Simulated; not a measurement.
Te2Pd:
```cif
data_Pd3Te6
_chemical_formula_sum 'Pd3 Te6'
_space_group_name_H-M_alt 'R-3m :H'
_space_group_IT_number 166
_space_group_name_Hall '-R 3 2"'
_cell_length_a 3.90809
_cell_length_b 3.90809
_cell_length_c 17.01275
_cell_angle_alpha 90.000
_cell_angle_beta 90.000
_cell_angle_gamma 120.000
loop_
_atom_site_label
_atom_site_type_symbol
_atom_site_symmetry_multiplicity
_atom_site_Wyckoff_symbol
_atom_site_fract_x
_atom_site_fract_y
_atom_site_fract_z
_atom_site_occupancy
Pd1 Pd 3 a 0.00000 0.00000 0.00000 1
Te1 Te 6 c 0.00000 0.00000 0.24695 1
```
(The calculation used a cell of 3 atoms; values per cell refer to that cell.)

This is the PBE+D3(BJ)-relaxed structure.

Question: All from plane-wave PAW PBE+D3(BJ), unless another level is named. Give the electronic character.

Answer: metallic (no gap).

Question: Predict the density of states at the Fermi level.

Answer: 0.53 states/eV per atom (mean over ±0.08 eV).

Question: Next, the formation energy from the elements (no fitted shifts)?

Answer: -0.25 eV/atom.

The cell is a constructed one: a structure type filled with these elements; neither database checked (COD, Materials Project) lists it. COD files the formula under space group No. 164, so this cell is another polymorph or a model. Whether it is the stable phase at ambient conditions was not checked. The PBE+D3(BJ) relaxation kept the symmetry of its start; whether a distortion lowers the energy is not shown. The run is not spin-polarised. The references are the lowest solids computed at this level, not always the standard phases. Spin–orbit coupling is left out wherever it is not named.

Potentials: the earlier of the program's two PAW sets.
